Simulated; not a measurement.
# Cs3Tl2Cl9: field gradients at two levels of theory

Cell: a COD entry, ions relaxed with PBE at fixed cell.

```cif
data_Cs3Tl2Cl9
_symmetry_space_group_name_H-M 'R-3c:H'
_symmetry_Int_Tables_number 167
_cell_length_a 12.7957
_cell_length_b 12.7957
_cell_length_c 18.2975
_cell_angle_alpha 90.000
_cell_angle_beta 90.000
_cell_angle_gamma 120.000
loop_
_atom_site_label
_atom_site_type_symbol
_atom_site_symmetry_multiplicity
_atom_site_Wyckoff_symbol
_atom_site_fract_x
_atom_site_fract_y
_atom_site_fract_z
Cs Cs 18 e 0.9958 0.6667 0.4167
Tl Tl 12 c 0.0000 0.0000 0.8525
Cl11 Cl 18 e 0.1580 0.0000 0.7500
Cl17 Cl 36 f 0.5078 0.8465 0.5797
```

One atom of each set is listed; the run and its k-mesh use a cell of 28 atoms with edges of 9.58, 9.58, 9.58 Å.

First run. The numbers come from a DFT calculation (PBE, plane waves and PAW, scalar-relativistic, 420 eV cutoff, Γ-centred 3×3×3 k-points, Fermi–Dirac smearing 0.02 eV).

| site | V_zz (10²¹ V/m²) | η |
| --- | --- | --- |
| Cs | 1.13 | 0.34 |
| Tl | 11.29 | 0.00 |
| Cl11 | -10.18 | 0.17 |
| Cl17 | 18.48 | 0.08 |

Second run. The same atoms and settings, except that the functional is r2SCAN and the cutoff is 500 eV.

(1) Given the first result, estimate the second.

## Answers

(1) 

```json
{"site": "Cs", "V_zz": "1.17", "η": "0.49", "change of V_zz": "+0.04"}
{"site": "Tl", "V_zz": "11.56", "η": "0.00", "change of V_zz": "+0.27"}
{"site": "Cl11", "V_zz": "-9.69", "η": "0.18", "change of V_zz": "+0.49"}
{"site": "Cl17", "V_zz": "17.86", "η": "0.07", "change of V_zz": "-0.62"}
```

The largest change of V_zz is on Cl17, from 18.48 to 17.86. In per cent, |V_zz| changes by +3 on Cs, +2 on Tl, -5 to -3 on Cl (all sites that start above 0.5). Where |V_zz| stays above 0.1, η moves most on Cs, from 0.34 to 0.49.

Spin–orbit coupling is left out, which by the program's warning shifts gradients at and beside heavy atoms such as Tl by some per cent, and by up to a factor of two.

Of two timed runs behind this (inputs of 28 atoms), the shorter took 1.8 min of wall time and the longer 2.2 min, on 2 threads of Arm Neoverse V1. Launch command: `dft run input.yaml --threads 2 --pin off --max-ram 5120MiB --backend cpu --events-out ev --progress --plain --runs-dir out`. The hosts were shared, and the program was a development build.
